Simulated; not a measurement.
ZrRh (space group Cmcm)

```yaml
crystal:
  lattice:
    - [1.67724, -9.65815, 0.00000]
    - [1.67724, 9.65815, 0.00000]
    - [0.00000, 0.00000, 4.26134]
  atoms:
    - { symbol: Zr, position: [0.56167, 0.43833, 0.25000] }
    - { symbol: Zr, position: [0.43833, 0.56167, 0.75000] }
    - { symbol: Zr, position: [0.69493, 0.30507, 0.75000] }
    - { symbol: Zr, position: [0.30507, 0.69493, 0.25000] }
    - { symbol: Rh, position: [0.94308, 0.05692, 0.25000] }
    - { symbol: Rh, position: [0.05692, 0.94308, 0.75000] }
    - { symbol: Rh, position: [0.83159, 0.16841, 0.75000] }
    - { symbol: Rh, position: [0.16841, 0.83159, 0.25000] }
```

The slice is a (010) plane (indices of the conventional cell) through the point (0.943, 0.057, 0.250) (fractional), spanned by u = [110] and v = [001] in vectors of this cell: u (3.35 Å) and v (4.26 Å, at 90° to u). It covers one period; positions are fractions (u, v).

The numbers are results of LDA (plane waves to 420 eV, PAW, scalar-relativistic), not measurements. k mesh 14×14×11. Near the nuclei the fields are pseudised (PAW); where an atom keeps semicore shells as valence, they peak there. This structure of ZrRh comes from the Materials Project and wasn't matched to a measured cell, so whether it has been observed is unchecked. ZrRh is run without spin polarisation. ZrRh was relaxed with its symmetry unable to fall.

Three fields on this plane, each scaled to ten steps between its own extremes (0 low, 9 high; the total valence density on a logarithmic scale, the potential cut 8 eV below its top; x marks points blanked near nuclei; v = 0 in the bottom row):

Map A
```
|xxxxxxxx7431111347xxxxxxx|
|xxxxxxxx7431111347xxxxxxx|
|xxxxxxx964211112469xxxxxx|
|xxxxxxx853211112358xxxxxx|
|xxxxxx97532111123579xxxxx|
|xxxxx9754322222234579xxxx|
|xxx98765443333334456789xx|
|8877655445566665544556778|
|5555444567xxxxxx765444555|
|433344579xxxxxxxx97544333|
|2222346xxxxxxxxxxxx643222|
|1112358xxxxxxxxxxxx853211|
|011136xxxxxxxxxxxxxx63111|
|000136xxxxxxxxxxxxxx63100|
|000137xxxxxxxxxxxxxx73100|
|000137xxxxxxxxxxxxxx73100|
|000137xxxxxxxxxxxxxx73100|
|000136xxxxxxxxxxxxxx63100|
|011136xxxxxxxxxxxxxx63111|
|1112358xxxxxxxxxxxx853211|
|2222346xxxxxxxxxxxx643222|
|433344579xxxxxxxx97544333|
|5555444567xxxxxx765444555|
|8877655445566665544556778|
|xxx98765443333334456789xx|
|xxxxx9754322222234579xxxx|
|xxxxxx97532111123579xxxxx|
|xxxxxxx853211112358xxxxxx|
|xxxxxxx964211112469xxxxxx|
|xxxxxxxx7431111347xxxxxxx|
|xxxxxxxx7431111347xxxxxxx|
|xxxxxxxx7531111357xxxxxxx|
```

Map B
```
|xxxxxxxx1589999851xxxxxxx|
|xxxxxxxx2579999752xxxxxxx|
|xxxxxxx036789987630xxxxxx|
|xxxxxxx046778877640xxxxxx|
|xxxxxx02456666665420xxxxx|
|xxxxx0134444444444310xxxx|
|xxx00123221000012232100xx|
|0012222100000000001222210|
|4444331000xxxxxx000133444|
|665532000xxxxxxxx00023556|
|7765300xxxxxxxxxxxx003567|
|7764200xxxxxxxxxxxx002467|
|775300xxxxxxxxxxxxxx00357|
|765300xxxxxxxxxxxxxx00356|
|765200xxxxxxxxxxxxxx00256|
|765200xxxxxxxxxxxxxx00256|
|765200xxxxxxxxxxxxxx00256|
|765300xxxxxxxxxxxxxx00356|
|775300xxxxxxxxxxxxxx00357|
|7764200xxxxxxxxxxxx002467|
|7765300xxxxxxxxxxxx003567|
|665532000xxxxxxxx00023556|
|4444331000xxxxxx000133444|
|0012222100000000001222210|
|xxx00123221000012232100xx|
|xxxxx0134444444444310xxxx|
|xxxxxx02456666665420xxxxx|
|xxxxxxx046778877640xxxxxx|
|xxxxxxx036789987630xxxxxx|
|xxxxxxxx2579999752xxxxxxx|
|xxxxxxxx1589999851xxxxxxx|
|xxxxxxxx0589999850xxxxxxx|
```

Map C
```
|xxxxxxxx5578998755xxxxxxx|
|xxxxxxxx6678998766xxxxxxx|
|xxxxxxx767889988767xxxxxx|
|xxxxxxx777887788777xxxxxx|
|xxxxxx87776655667778xxxxx|
|xxxxx8877543223457788xxxx|
|xxx88776532211223567788xx|
|7777776433344443334677777|
|7777754346xxxxxx643457777|
|998753348xxxxxxxx84335789|
|9986324xxxxxxxxxxxx423689|
|9863226xxxxxxxxxxxx622368|
|764213xxxxxxxxxxxxxx31246|
|652004xxxxxxxxxxxxxx40025|
|431005xxxxxxxxxxxxxx50013|
|431005xxxxxxxxxxxxxx50013|
|431005xxxxxxxxxxxxxx50013|
|652004xxxxxxxxxxxxxx40025|
|764213xxxxxxxxxxxxxx31246|
|9863226xxxxxxxxxxxx622368|
|9986324xxxxxxxxxxxx423689|
|998753348xxxxxxxx84335789|
|7777754346xxxxxx643457777|
|7777776433344443334677777|
|xxx88776532211223567788xx|
|xxxxx8877543223457788xxxx|
|xxxxxx87776655667778xxxxx|
|xxxxxxx777887788777xxxxxx|
|xxxxxxx767889988767xxxxxx|
|xxxxxxxx6678998766xxxxxxx|
|xxxxxxxx5578998755xxxxxxx|
|xxxxxxxx5568998655xxxxxxx|
```

Assign the maps to these fields: electron localisation function (ELF); valence electron density; electrostatic potential energy of an electron, from the cell's mean.

A is the valence electron density; B is the electrostatic potential energy of an electron, from the cell's mean; C is the electron localisation function (ELF).
